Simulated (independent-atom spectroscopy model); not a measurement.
# Ion backscattering of CeSi₂Pt₂

Material: CeSi₂Pt₂, density 10.908 g/cm³ (from a DFT-relaxed cell). Calculated for a thin film: kinematic factor at the mean atomic weight, Rutherford cross section in the laboratory frame with L'Ecuyer screening, area = atoms × cross section. Energy loss, isotope splitting and nuclear resonances are left out, resolution is ideal, and atoms about as light as the ion give no peak.

Conditions: 0.1 MeV ¹H ions, scattering angle 160°.

| energy (keV) | assignment | relative intensity | kinematic factor | cross section (b/sr) |
| --- | --- | --- | --- | --- |
| 87.0 | Si | 3.8 | 0.8701 | 26.5 |
| 97.2 | Ce | 29.4 | 0.9725 | 412 |
| 98.0 | Pt | 100.0 | 0.9802 | 701 |

Question: How do the shares of the listed intensity compare with the atomic fractions?

Answer: Pt: 75.1 % of the intensity, 40.0 % of the atoms; Ce: 22.1 % of the intensity, 20.0 % of the atoms; Si: 2.8 % of the intensity, 40.0 % of the atoms. The Rutherford cross section grows roughly as Z².
